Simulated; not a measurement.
Problem. AlN (rock salt, Fm-3m) is relaxed with the unnamed program at the PBE+D3(BJ) level (PAW). What lattice parameters of the conventional cell result?

Solution. a = 4.034 Å.

Problem. Is it a metal or does it have a gap at this level?

Solution. A gap of 4.69 eV, indirect.

This is a known high-pressure phase of the composition, computed here at zero pressure and temperature. Symmetry was held in the PBE+D3(BJ) relaxation; whether a distortion lowers the energy is not shown. The volume moved by -38 % from the start of the relaxation.

Potentials: the earlier of the program's two PAW sets.
